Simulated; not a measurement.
TlF (rocksalt), relaxed with r2SCAN in a plane-wave code. Space group Fm-3m (No. 225), cubic; a = 5.566 Å in the conventional setting, 21.55 Å³ an atom. Tl has 6 F at 2.78 Å; F has 6 Tl at 2.78 Å.

The axes x, y and z are those of this cell:
```
CELL_PARAMETERS angstrom
0.00000 2.78297 2.78297
2.78297 0.00000 2.78297
2.78297 2.78297 0.00000
ATOMIC_POSITIONS crystal
Tl 0.00000 0.00000 0.00000
F 0.50000 0.50000 0.50000
```

Unstrained: With PBE the gap is 2.037 eV and direct, at L. The r2SCAN gap is direct at L: 2.377 eV. With HSE06 the gap is 2.982 eV and direct, at L. Meshes: PBE 8×8×8, r2SCAN 8×8×8, HSE06 6×6×6. Strains are changes of length per length. After each strain the atoms were relaxed again with r2SCAN within the symmetry that the strain leaves, so tilts or polar shifts that break it weren't tested; points keep the names that they have in the unstrained zone. (Calculated; spin-unpolarised; the phase may be known or hypothetical.)

Q: Apply epitaxial +5.91 % in the plane normal to [111], free normal strain -9.72 %. How far does the gap move, against the unstrained cell?

A: PBE: the gap goes from 2.037 to 1.812 eV (-0.225 eV). r2SCAN: the gap goes from 2.377 to 2.131 eV (-0.246 eV). HSE06: the gap goes from 2.982 to 2.637 eV (-0.345 eV). The r2SCAN energy rises by 12.1 meV an atom.

Q: Apply biaxial -4.85 % in x and y, z held. How far does the gap move, against the unstrained cell?

A: PBE: the gap goes from 2.037 to 1.646 eV (-0.391 eV). r2SCAN: the gap goes from 2.377 to 1.983 eV (-0.394 eV). HSE06: the gap goes from 2.982 to 2.512 eV (-0.470 eV). The r2SCAN energy rises by 36.6 meV an atom.

Q: Estimate what isotropic +1.65 % on every length does to the gap.

A: PBE: the gap goes from 2.037 to 2.200 eV (+0.163 eV). r2SCAN: the gap goes from 2.377 to 2.540 eV (+0.163 eV). HSE06: the gap goes from 2.982 to 3.182 eV (+0.200 eV). The r2SCAN energy rises by 6.0 meV an atom.

Spin-orbit coupling is left out; in compounds of Pb, Bi, Tl or Hg it can lower a gap by up to about 1 eV, split its edges or invert the bands.

The meshes of the hybrids are coarse, so their gaps aren't converged to the digits shown.

Wall time of the runs with 2 atoms in the input: PBE single point (4 runs), 0.54 to 1.8 s each; r2SCAN single point (4 runs), 1.2 to 4 s each; HSE06 single point (4 runs), 24 to 72 s each. They ran on 4 threads of Arm Neoverse V1 (where recorded). Launch command of the longest: `dft run input.yaml --threads 4 --pin off --max-ram 3686MiB --backend cpu --events-out ev --progress --plain --runs-dir out`. This isn't a like-for-like benchmark. Some hosts were shared with other jobs. The program was a development build.
